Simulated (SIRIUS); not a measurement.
Worked example: self-consistent single point of CdS (F-43m, 8 atoms in the cell; from Materials Project mp-2469, changed as shown) in SIRIUS.

Method: LDA (PW92), GBRV LDA ultrasoft pseudopotentials (plane waves; SIRIUS).

The change in words: lattice scaled by 0.98. Reference geometry (F-43m):
```
CdS
1.0
    5.88591     0.00000     0.00000
    0.00000     5.88591     0.00000
    0.00000     0.00000     5.88591
Cd S
4 4
Cartesian
  0.00000   0.00000   0.00000
  0.00000   2.94295   2.94295
  2.94295   0.00000   2.94295
  2.94295   2.94295   0.00000
  1.47148   1.47148   4.41443
  1.47148   4.41443   1.47148
  4.41443   1.47148   1.47148
  4.41443   4.41443   4.41443
```

Reference input (self-consistent single point, DFT, LDA (PW92), plane waves, GBRV LDA ultrasoft pseudopotentials): parameters.ngridk = 6 6 6; parameters.xc_functionals = [XC_LDA_X, XC_LDA_C_PW]; parameters.gk_cutoff = 6.325 1/bohr; parameters.pw_cutoff = 14.143 1/bohr; parameters.smearing = fermi_dirac; parameters.smearing_width = 0.00183747 Ha; potentials = GBRV LDA ultrasoft pseudopotentials; parameters.electronic_structure_method = pseudopotential; parameters.num_bands = 43; parameters.num_mag_dims = 0; parameters.num_dft_iter = 100; parameters.energy_tol = 1e-07 Ha. This run's input differs from it in these lines:

```diff
@@ -32,7 +32,7 @@
     "lattice_vectors": [
-      [0.9999999905, 0.0, 0.0],
-      [0.0, 0.9999999905, 0.0],
-      [0.0, 0.0, 0.9999999905]
+      [1.0000000105, 0.0, 0.0],
+      [0.0, 1.0000000105, 0.0],
+      [0.0, 0.0, 1.0000000105]
     ],
-    "lattice_vectors_scale": 11.122758,
+    "lattice_vectors_scale": 10.900303,
     "atom_coordinate_units": "lattice",
```

Output, abridged:

```
[find] density tolerance         : 1e-06
[find] total energy tolerance    : 1e-07
[find] iter_solver_tol (initial) : 0.01
[find] iter_solver_tol (target)  : 1e-13
[find] num_dft_iter              : 100
Charges and magnetic moments
--------------------------------------------------------------------------------
total charge          : 72.000000
[find] | SCF iteration   0 out of 100|
[diagonalize] iterative solver tolerance (occupied, empty): 0.01 0.01
[diagonalize] average number of iterations: 2
[find] Charges and magnetic moments
[find] total charge          : 72.000000
[find] Energy
[find] smearing (-TS)                 :      -0.00000001
   [... lines left out ...]

[find] Charges and magnetic moments
[find] total charge          : 72.000000
[find] Energy
[find] smearing (-TS)                 :      -0.00000011
[find] Total energy                   :    -277.42451021 (Ha),    -554.84902041 (Ry)
[find] Free energy (E-TS)             :    -277.42451031 (Ha),    -554.84902062 (Ry)
[find] band gap (eV)                  :       0.90090476
[find] Efermi                         :       0.23110126
[find] iteration : 29, RMS (target) : 6.9787e-07 (1.0000e-06) , energy difference (target) : -8.1201e-10 (1.0000e-07)
[find] bands are converged : true
[find] iterative solver converged : false
[find] converged after 30 SCF iterations!
[find] Charges and magnetic moments
[find] total charge          : 72.000000
[find] Energy
[find] smearing (-TS)                 :      -0.00000011
[find] Total energy                   :    -277.42451021 (Ha),    -554.84902041 (Ry)
[find] Free energy (E-TS)             :    -277.42451031 (Ha),    -554.84902062 (Ry)
[find] band gap (eV)                  :       0.90090476
[find] Efermi                         :       0.23110126
[ground_state] === stress tensor components [kbar] ===
[ground_state] === stress_total ===
[ground_state]     2.652542    0.000000   -0.000000
[ground_state]     0.000000    2.652542   -0.000000
[ground_state]    -0.000000   -0.000000    2.652542
[ground_state] ==== total Forces in Ha/bohr =====
[ground_state] atom:    0, force:      -0.0000000     -0.0000000      0.0000000
   [... zero for the other atoms too ...]
```

The run converged in 30 iterations. SIRIUS prints the stress tensor with tension positive. Against the reference run the free energy falls by 18.1 meV/atom, the pressure goes from -3.82 to -0.27 GPa and the gap on the mesh goes from 0.776 to 0.901 eV.

The structure comes from a collection of computed structures, made at another level of theory; the collection holds predicted forms beside known ones.

Cost on one core: around 3 core-minutes (rough).

The gap that the log prints is read on the run's mesh, which can miss the band edges or a crossing.
